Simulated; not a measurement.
TlPO₄ in space group Cmcm (No. 63; Tl on 4a, P on 4c, O on 8f, O on 8g) at seven volumes, the unnamed program at the PBEsol level (PAW), shape and atoms relaxed at each. One row is withheld.

```tsv
V (Å³/atom)	P (GPa)	gap on the k-mesh (eV)
11.988	6.81	1.17
12.384	4.34	1.06
12.779	2.07	0.97
13.174	0.00	0.88
13.569	?	?
13.965	-3.49	0.77
14.360	-4.94	0.73
```

Fit the shown pressures and predict the withheld one.

P = (3/2)B₀(x^(7/2) − x^(5/2))[1 + (3/4)(B′ − 4)(x − 1)] with x = (V₀/V)^(2/3). Least squares on the six rows gives V₀ = 13.178 Å³/atom, B₀ = 64.4 GPa, B′ = 2.48. At V = 13.569, x = 0.9807 and P = -1.82 GPa. The run itself gave -1.86 GPa.

Do the same for the gap.

A parabola in y = ln(V/V₀) gives E_g = 0.88 + (-2.4)y + (7)y² eV; at y = 0.0292 that is 0.82 eV. The run gave 0.82 eV.

The first step of the workflow began from a Materials Project structure, measured or hypothetical; the Crystallography Open Database files this formula in space group No. 63, but the cells were not matched. Its standing as an ambient phase is unchecked. The PBEsol relaxation kept the symmetry of its start; whether a distortion lowers the energy is not shown. Scalar-relativistic: spin–orbit coupling is off unless named, which matters more the heavier the elements.

Potentials: the later of the program's two PAW sets.
